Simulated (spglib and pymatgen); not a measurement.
# NiH2O2 in P-3m1

Space group P-3m1 (No. 164); a = 3.125 Å, b = 3.125 Å, c = 4.473 Å, α = 90.00°, β = 90.00°, γ = 120.00°

```csv
atom,site,symmetry,x,y,z
Ni,1a,-3m.,0.0000,0.0000,0.0000
H,2d,3m.,0.6667,0.3333,0.4409
O,2d,3m.,0.6667,0.3333,0.2249
```

How many optical modes are there at Γ, of which symmetry, and which show in IR and Raman spectra?

Point group -3m, 5 atoms in the primitive cell, 15 modes. Γ = 2A1g + 2Eg + 3A2u + 3Eu. Acoustic: A2u + Eu. IR active: 2A2u + 2Eu. Raman active: 2A1g + 2Eg. Silent: none. (Labels as in phonopy's character tables, standard setting.)

The structure is the DFT-relaxed one (GGA, GGA+U or r2SCAN) of Materials Project entry mp-27912. By spglib and pymatgen, symprec 0.01 Å.
